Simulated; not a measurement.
Relaxed candidate structures of Si:

A. Fd-3m, origin choice 1 (No. 227), cF8, diamond type; a = 5.4354 Å, b = 5.4354 Å, c = 5.4354 Å, α = 90.00°, β = 90.00°, γ = 90.00°; Si 8b (0.500, 0.500, 0.500)

B. Pm-3m (No. 221), cP1; a = 2.5238 Å, b = 2.5238 Å, c = 2.5238 Å, α = 90.00°, β = 90.00°, γ = 90.00°; Si 1b (0.500, 0.500, 0.500)

C. P6₃/mmc (No. 194), hP4; a = b = 3.884 Å, c = 7.344 Å, α = β = 90.00°, γ = 120.00°; Si 2b (0.000, 0.000, 0.250); Si 2c (0.333, 0.667, 0.250)

**Question.** Rank these by energy per atom (lowest first), as r2SCAN+rVV10 (plane waves to 500 eV, PAW, scalar-relativistic) gives it.

**Answer.** A (reference, the lowest among the structures calculated here), B (+0.44 eV/atom), C (+0.68 eV/atom)

**Question.** Which candidates are metallic at this level, and what gaps do the others have?

**Answer.** No gap: B, C. A: 0.73 eV (no spin-orbit coupling).

Each run could gain symmetry but not lose that of its start, so entries can be saddle points. From databases, or of a type measured for this composition: Fd-3m, cF8, diamond type; the others are generated cells (placed on structure types, drawn at random, substituted or restacked) that were not matched to a known phase here. Energies are at zero temperature and pressure, without zero-point motion. Each cell has its own k-point mesh; energy differences are given only to the digits this allows. No spin polarisation in the result.
